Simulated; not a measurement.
Question: MoPt (L1₀ or tetragonal B2, P4/mmm) is relaxed with plane-wave PAW PBEsol. What lattice parameters of the conventional cell result?

Answer: a = 2.700 Å, c = 4.090 Å.

The start of the workflow was typed in or built on a structure type; neither database checked (COD, Materials Project) lists it. Its standing as an ambient phase is unchecked. The cell was relaxed with PBEsol under the symmetry of its start; of distortions, only those at the zone centre were tested. The run is not spin-polarised. Axis ratios of metals converge slowly with the k-mesh, so a and c are less sure than the volume. Spin–orbit coupling is left out wherever it is not named.

Potentials: the earlier of the program's two PAW sets. The files were generated under PBE; for other functionals the program regenerates the frozen cores, and for LDA and PBEsol the local potential too.
